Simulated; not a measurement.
# RaSe (zincblende structure)

Level of theory: DFT, LDA, scalar-relativistic, no spin polarisation; plane waves to 600 eV with PAW datasets, 6×6×6 k-mesh, Gaussian smearing of 0.05 eV. The datasets are the program's generated set soft_2.

```
Ra Se
1.0
     0.00000    3.66806    3.66806
     3.66806    0.00000    3.66806
     3.66806    3.66806    0.00000
Ra Se
1 1
Direct
  0.00000 0.00000 0.00000
  0.25000 0.25000 0.25000
```

This is a trial structure: the heavier alkaline earths' oxides and chalcogenides take the rock-salt structure.

The cell is relaxed to zero pressure at this level.

Path: Γ–X–U | K–Γ–L–W–X, with Γ = (0.000, 0.000, 0.000), X = (-0.500, -0.500, 0.000), U = (-0.375, -0.375, 0.250), K = (-0.375, 0.000, 0.375), L = (0.000, 0.000, 0.500), W = (-0.500, -0.250, 0.250) in reciprocal vectors of the calculation's cell.

Levels between -6 and 6 eV from the Fermi level at the path's named points:
```tsv
point	below E_F (eV)	above E_F (eV)
Γ	-1.64 -1.64 -1.64	0.87 4.09 4.09 5.54 5.54 5.54
X	-2.26 -0.88 -0.88	2.21 3.27 5.31 5.31 5.55
U and K	-1.98 -1.11 -1.03	2.21 3.44 4.27 5.88
L	-1.68 -1.36 -1.36	3.08 3.54 4.13 4.13 5.37 5.37
W	-1.82 -1.41 -0.87	2.19 3.20 4.89 5.18
```

**Question.** By these bands, is it a metal or an insulator, and if it has a gap, where are the band edges on this path?

**Answer.** An insulator with a gap of 1.74 eV on the path, the valence band topping at W and the conduction band bottoming at Γ; the smallest direct gap is 2.51 eV.

Formal charges Ra²⁺, Se²⁻ balance and leave closed shells on every ion, so a band insulator is expected, and the gap is 1.74 eV.

Within 0.6 eV of the edges the projected states are 96 % Se 4p at the top of the valence band and 78 % Ra 7s at the bottom of the conduction band. Crossing the gap moves an electron from the anion's filled p shell to the metal's empty orbitals, as in polar semiconductors.

Kohn–Sham gaps of semilocal functionals lie under measured ones, often by a third or more. Scalar-relativistic only: spin–orbit splittings of the heavy atoms' levels are missing.

Cost: the LDA single point behind this (2 atoms in its input) took 19 s of wall time on 4 threads of Arm Neoverse N1. The command was `dft run input.yaml --threads 4 --pin off --max-ram 4096MiB --backend cpu --events-out ev --progress --plain --runs-dir out`. The host was shared with other jobs. The program was a development build.
